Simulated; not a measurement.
A slice through MgSe (wurtzite). The slice is one period of a (1 -1 0 0) plane (indices of the conventional cell) through atoms, with edges u (4.22 Å) and v (6.81 Å, at 90° to u); positions are given as fractions (u, v).

These are r2SCAN (plane waves to 500 eV, PAW, scalar-relativistic) values and carry that method's errors. k mesh 9×9×5. Near the nuclei the fields are pseudised (PAW); where an atom keeps semicore shells as valence, they peak there. MgSe was relaxed with its symmetry unable to fall. This structure of MgSe comes from the Materials Project and wasn't matched to a measured cell, so whether it has been observed is unchecked; the measured ambient cells at hand have space group No. 225.

```
|@@%%**==--::........::--==**%%|
|****++==--::..    ..::--==++**|
|======--::..        ..::--====|
|==----::::..        ..::::----|
|----::::..            ..::::--|
|--::::....            ....::::|
|++==::....................::==|
|%%##++::................::++##|
|@@%%**::::::::::::::::::::**%%|
|%%%%++::::::::::::::::::::++%%|
|**++--::::::--------::::::--++|
|::::::::::::--------::::::::::|
|........::::--------::::......|
|      ....::::::::::::....    |
|        ....::::::::....      |
|          ............        |
|            ........          |
|........                ......|
|::::::......        ......::::|
|------::::....    ....::::----|
|======--::::........::::--====|
|****++==--::........::--==++**|
|@@%%**==--::::....::::--==**%%|
|@@@@**==--::::....::::--==**@@|
```
Scale: ten equal steps from -1.68 (start of ' ') to 1.66 (end of '@'), in the order ' .:-=+*#%@'. Values: log₁₀ of the valence density in e/Å³. The map has 15 points along u (two characters each, u = 0 at the left) and 24 along v (v = 0 in the bottom row). The scale is logarithmic, as a density can span decades between atoms and voids.

Question: Where are the atoms on this slice, and which are they?

Answer: Mg at (0.00, 0.62); Se at (0.00, 0.00).
